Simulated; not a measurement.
Al₃V:
```xyz
4
Lattice="-1.8838 1.8838 4.1558 1.8838 -1.8838 4.1558 1.8838 1.8838 -4.1558" Properties=species:S:1:pos:R:3 pbc="T T T"
Al     0.0000     0.0000     4.1558
Al     0.0000     1.8838     2.0779
Al     1.8838     0.0000     2.0779
V      0.0000     0.0000     0.0000
```

Relaxed with PBE. Special points in fractions of this cell's reciprocal vectors: Γ (0.000, 0.000, 0.000); X (0.000, 0.000, 0.500); P (0.250, 0.250, 0.250); N (0.000, 0.500, 0.000); M (0.500, 0.500, -0.500); S (0.301, 0.699, -0.301); S0 (-0.301, 0.301, 0.301); R (-0.103, 0.103, 0.500); G (0.500, 0.500, -0.103).

**Question.** List the band energies nearest the Fermi level at these points for PBE (plane waves, PAW).

**Answer.** In eV from the Fermi level; about four levels below and three above (degenerate sets whole), none deeper than 8.9 eV; points with the same levels are listed once.

```csv
k,below,above
Γ,-1.97 -1.71 -1.71 -0.03,1.37 1.37 1.85
X,-4.21 -3.23 -2.62 -1.46,0.91 0.95 1.98
P,-4.75 -2.26 -2.26 -1.49,0.44 0.91 0.95
N,-3.25 -1.62 -0.80 -0.21,0.87 1.79 1.91
M,-1.33 -1.33 -0.78 -0.04 -0.04,0.08 2.46 4.23
S,-1.62 -1.26 -1.03 -0.14,0.74 1.57 2.54
R,-4.19 -2.55 -1.79 -1.34,0.81 1.06 1.73
```

Space group I4/mmm. The first step of the workflow began from a Materials Project structure, measured or hypothetical; the Crystallography Open Database copy checked does not list it. With Al and V taken as one species the cell has the higher symmetry I4/mmm, so it may be an ordered model of a mixed-site phase. Whether it is the stable phase at ambient conditions was not checked. The cell was relaxed with PBE under the symmetry of its start; whether a distortion lowers the energy is not shown. The run is not spin-polarised.

Potentials: the later of the program's two PAW sets.
